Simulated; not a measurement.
Data:

LiBr:
```cif
data_Br4Li4
_chemical_formula_sum 'Li4 Br4'
_space_group_name_H-M_alt 'Fm-3m'
_space_group_IT_number 225
_space_group_name_Hall '-F 4 2 3'
_cell_length_a 5.48008
_cell_length_b 5.48008
_cell_length_c 5.48008
_cell_angle_alpha 90.000
_cell_angle_beta 90.000
_cell_angle_gamma 90.000
loop_
_atom_site_label
_atom_site_type_symbol
_atom_site_symmetry_multiplicity
_atom_site_Wyckoff_symbol
_atom_site_fract_x
_atom_site_fract_y
_atom_site_fract_z
_atom_site_occupancy
Li1 Li 4 a 0.00000 0.00000 0.00000 1
Br1 Br 4 b 0.50000 0.50000 0.50000 1
```
(The calculation used a cell of 2 atoms; values per cell refer to that cell.)

This is the r²SCAN-relaxed structure.

### Question
All from plane-wave PAW r²SCAN, unless another level is named. Predict the Hill bulk and shear moduli.

### Answer
27.9 and 18.5 GPa.

### Question
And the vibrational entropy at 300 K?

### Answer
37.1 J/(K·mol of atoms).

The cell was relaxed with r²SCAN under the symmetry of its start; phonons on a q-mesh show no instability.

Potentials: the later of the program's two PAW sets.
